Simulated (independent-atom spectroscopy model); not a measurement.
TiCr₂: neutron scattering length density

Material: TiCr₂, density 5.983 g/cm³ (from a cell in the Crystallography Open Database). Computed from tabulated neutron scattering lengths and cross sections; absorption goes as the wavelength, and magnetic scattering is left out.

Wavelength 4 Å.

```
Scattering length density                                : 0.925 × 10⁻⁶ Å⁻²
Critical q                                               : 0.00682 Å⁻¹
Absorption coefficient                                   : 0.643 cm⁻¹
Incoherent coefficient                                   : 0.155 cm⁻¹
N × coherent cross section (no crystal structure)        : 0.114 cm⁻¹
1/e length, absorption and incoherent                    : 12.5 mm
X-ray scattering length density at Cu Kα (rₑNΣf₁, Henke) : 46.7 × 10⁻⁶ Å⁻²
```
